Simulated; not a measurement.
W2CO2:
```yaml
crystal:
  lattice:
    - [3.10972, 0.00000, 0.00000]
    - [-1.55486, 2.69310, 0.00000]
    - [0.00000, 0.00000, 35.00000]
  atoms:
    - { symbol: O, position: [0.33333, 0.66667, 0.43592] }
    - { symbol: W, position: [0.66667, 0.33333, 0.46839] }
    - { symbol: C, position: [0.00000, 0.00000, 0.50000] }
    - { symbol: W, position: [0.33333, 0.66667, 0.53161] }
    - { symbol: O, position: [0.66667, 0.33333, 0.56408] }
```
The layer is periodic in x and y and isolated along z.

Relaxed with PBE.

Q: All from the unnamed program at the PBE level (PAW), unless another level is named. Give the dynamical stability at Γ.

A: no clearly imaginary mode.

Q: And the highest zone-centre frequency?

A: 778 cm⁻¹.

Space group P-3m1 (M2XT2 MXene (fcc sites)-type). The layer was typed in or built on a layer type; whether it exists free-standing was not checked. The cell was relaxed with PBE under the symmetry of its start. The run is not spin-polarised. No Hubbard U is applied. As this level gives no gap, phonon frequencies hold no LO–TO term and depend on the k-mesh and smearing (Fermi–Dirac, 0.1 eV here). Spin–orbit coupling is left out wherever it is not named.

Potentials: the later of the program's two PAW sets.
